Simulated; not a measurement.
A single layer of BaAu after relaxation:

```xyz
4
Lattice="4.6384 0.0000 0.0000 0.0000 4.6358 0.0000 0.0000 0.0000 35.4781" Properties=species:S:1:pos:R:3 pbc="T T F"
Au    3.4788    0.0022   16.1311
Ba    1.1596    2.3201   16.1546
Ba    3.4788    4.6380   19.3235
Au    1.1596    2.3201   19.3470
```

Method: DFT PBE+D3(BJ), scalar-relativistic, plane waves, PAW. Plane waves to 420 eV, a k mesh through Γ of 10×10×1 on the computed 4-atom cell and Gaussian smearing (0.10 eV); no spin polarisation. No periodic images along c.

For the sheet, the band gap on the sampled k points is none (metal) and the work function is 2.44 eV. The bader charges (e) is Au1 -1.20, Ba2 1.20, Ba3 1.20, Au4 -1.20.

Spin-orbit coupling is left out, which matters for the bands of heavy elements. The FeB structure is a prototype's; whether BaAu takes it wasn't checked.

The PBE+D3(BJ) single point behind this (4 atoms in its input) took 90 s of wall time on 8 threads of Arm Neoverse N1. The host was shared, and the program was a development build.
